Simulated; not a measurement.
B₂W: stiffness from a series of strains

```
CELL_PARAMETERS angstrom
3.02000 0.00000 0.00000
-1.51000 2.61540 0.00000
0.00000 0.00000 3.05000
ATOMIC_POSITIONS crystal
B 0.33333 0.66667 0.50000
B 0.66667 0.33333 0.50000
W 0.00000 0.00000 0.00000
```

Atom numbers follow the list: B1, B2, W3.

The geometry is COD entry 1510851, unchecked; take it as a test cell.

Spin–orbit coupling is left out, though it moves levels of the heavy atoms by tenths of an eV or more.

Method: DFT, LDA, all-electron LAPW, scalar-relativistic.

Sampling and basis: a Γ-centred 14×14×12 k mesh, Fermi–Dirac smearing of 0.05 eV, basis error target 0.5 meV/atom, no spin polarisation.

The strain is applied along the Cartesian axes of the cell as listed (the other components stay zero). Fractional coordinates are held (clamped ions).

σ is the change of stress from the unstrained cell, whose pressure is 22.1 GPa (positive in compression); in σ tension is positive, so slopes are stress–strain coefficients at that pressure. In a metal the k mesh adds noise.

Only quantities that a quadratic follows smoothly over the whole series are listed; rougher ones are left out.

```
    εzz  σzz (GPa)  σxx (GPa)
-0.0200     -14.11      -7.10
-0.0100      -6.81      -3.47
 0.0000       0.00       0.00
 0.0200      11.66       6.80
```

Fit the series and read off the stiffness at zero strain.

Least-squares fits y = p0 + p1 x + p2 x² to the rows give σzz (GPa): p1 = 645, p2 = -3000; σxx (GPa): p1 = 347, p2 = -410. So C33 = 645 GPa and C13 = 347 GPa, for these axes.

One run, at εzz = 0.0100, is withheld. Predict its row.

The fits give 6.12, 3.45; the run gave 6.23, 3.38.

Time and hardware: 5 timed runs behind this (inputs of 3 atoms) needed 57 to 76 s of wall time each (median 58 s), on one thread of Arm Neoverse V1. Launch command: `dft run input.yaml --threads 1 --pin off --max-ram 4096MiB --backend cpu --events-out ev --progress --plain --runs-dir out`. The hosts were shared, so the times are rough. The program was a development build.
